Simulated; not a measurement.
CoSi$_{2}$, in the lowest among the structures calculated here: Fm-3m (No. 225), cF12; a = 5.3122 Å, b = 5.3122 Å, c = 5.3122 Å, α = 90.00°, β = 90.00°, γ = 90.00°; Co 4a (0.000, 0.000, 0.000); Si 8c (0.250, 0.250, 0.250). Calculation: PBEsol (plane waves to 420 eV, PAW, scalar-relativistic). Element references, the lowest calculated here: Co (P6₃/mmc, ferromagnetic), Si (Fd-3m).

**Question.** What is the computed formation energy of this Fm-3m form of CoSi2 from the elements (PBEsol)?

**Answer.** -0.58 eV/atom.

Static energies, no anion corrections, no zero-point energy. Values are rounded to 0.01 eV/atom. The compounds carry no spin polarisation. The relaxed primitive cell holds an odd number of electrons. In a metal this does not imply a moment, and CoSi$_{2}$ is known as a non-magnetic metal.
